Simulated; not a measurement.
Cu₂SiSe₃:
```
Cu2SiSe3
1.0
    3.37196     5.91633     0.00000
   -3.37196     5.91633     0.00000
   -2.15501     0.00000     6.41545
Si Cu Se
2 4 6
Direct
  0.94439   0.88593   0.52385
  0.11407   0.05561   0.02385
  0.25812   0.23190   0.50246
  0.76810   0.74188   0.00246
  0.58726   0.58492   0.50034
  0.41508   0.41274   0.00034
  0.47235   0.69816   0.12354
  0.30184   0.52765   0.62354
  0.64895   0.86609   0.62746
  0.13391   0.35105   0.12746
  0.81104   0.03092   0.14384
  0.96908   0.18896   0.64384
```

Relaxed with PBE. Special points in fractions of this cell's reciprocal vectors: Γ (0.000, 0.000, 0.000); Y (0.500, 0.500, 0.000); M (0.500, 0.500, 0.500); A (0.000, 0.000, 0.500); L2 (0.000, 0.500, 0.500); V2 (0.000, 0.500, 0.000).

Problem. List the band energies nearest the valence-band maximum at these points for PBE (plane waves, PAW).

Solution. In eV from the valence-band maximum; about four levels below and three above (degenerate sets whole), none deeper than 8.9 eV; points with the same levels are listed once.

```json
[
 {"k": "Γ", "below": "-0.71 -0.14 -0.09 -0.01", "above": "0.20 1.15 1.87"},
 {"k": "Y", "below": "-1.13 -0.61 -0.29 -0.08", "above": "0.68 1.39 1.89"},
 {"k": "M", "below": "-1.04 -1.04 -0.83 -0.83", "above": "1.56 1.56 2.46 2.46"},
 {"k": "A", "below": "-0.48 -0.48 -0.41 -0.41", "above": "1.20 1.20 1.98 1.98"},
 {"k": "L2", "below": "-0.93 -0.87 -0.63 -0.44", "above": "0.85 1.28 1.84"},
 {"k": "V2", "below": "-0.98 -0.91 -0.73 -0.26", "above": "1.23 1.94 2.39"}
]
```

Space group Cc. The first step of the workflow began from a Materials Project structure, measured or hypothetical; the Crystallography Open Database copy checked does not list it. With Si and Cu taken as one species the cell has the higher symmetry F-43m, so it may be an ordered model of a mixed-site phase. Whether it is the stable phase at ambient conditions was not checked. The PBE relaxation kept the symmetry of its start; whether a distortion lowers the energy is not shown. No spin polarisation was allowed. Spin–orbit coupling is left out wherever it is not named.

Potentials: the earlier of the program's two PAW sets.
